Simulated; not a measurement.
A starting guess for Ti4HS8:

```xyz
13
Lattice="6.8140 0.0000 0.0000 -3.4070 5.9011 0.0000 0.0000 0.0000 5.9950" Properties=species:S:1:pos:R:3 pbc="T T T"
Ti     1.7035     4.9176     0.0000
S      0.0000     0.0000     1.4200
S      1.7035     0.9835     4.5750
Ti     0.0000     1.9670     0.0000
S      1.7035     2.9505     1.4200
S      3.4070     3.9341     4.5750
Ti    -1.7035     4.9176     0.0000
S      3.4070     0.0000     1.4200
S      5.1105     0.9835     4.5750
Ti     3.4070     1.9670     0.0000
S     -1.7035     2.9505     1.4200
S      0.0000     3.9341     4.5750
H      0.0000     0.0000     2.7700
```

Spin-polarised; directions of the starting spins, atom by atom: ↑ 0 0 ↑ 0 0 ↑ 0 0 ↑ 0 0 0.

### Question
What pressure and largest force component does PBE+D3(BJ) in a plane-wave PAW code find here?

### Answer
-1.7 GPa and 1.12 eV/Å.

### Question
Cell and atoms are relaxed under the start's symmetry. What changes?

### Answer
The volume shrinks by 6.8 % and the energy changes by -21 meV/atom; space group P3m1. Structure at the end of this first relaxation, on a coarse k-mesh:
```xyz
13
Lattice="6.7643 0.0000 0.0000 -3.3821 5.8580 0.0000 0.0000 0.0000 5.6707" Properties=species:S:1:pos:R:3 pbc="T T T"
Ti     1.6148     4.8376    -0.0145
S      0.0000     0.0000     1.3543
S      1.6847     0.9726     4.2677
Ti     0.0000     2.0408    -0.0145
S      1.6888     2.9303     1.4352
S      3.3821     3.9127     4.2677
Ti    -1.6148     4.8376    -0.0145
S      3.3821    -0.0027     1.4352
S      5.0796     0.9726     4.2677
Ti     3.3821     1.9527    -0.0125
S     -1.6888     2.9303     1.4352
S      0.0000     3.9054     4.1767
H      0.0000     0.0000     2.7193
```

The start of the workflow was typed in or built on a structure type; neither database checked (COD, Materials Project) lists it. Whether it is the stable phase at ambient conditions was not checked. The PBE+D3(BJ) relaxation kept the symmetry of its start; whether a distortion lowers the energy is not shown. The workflow began spin-polarised and lost its moments.

Potentials: the earlier of the program's two PAW sets.
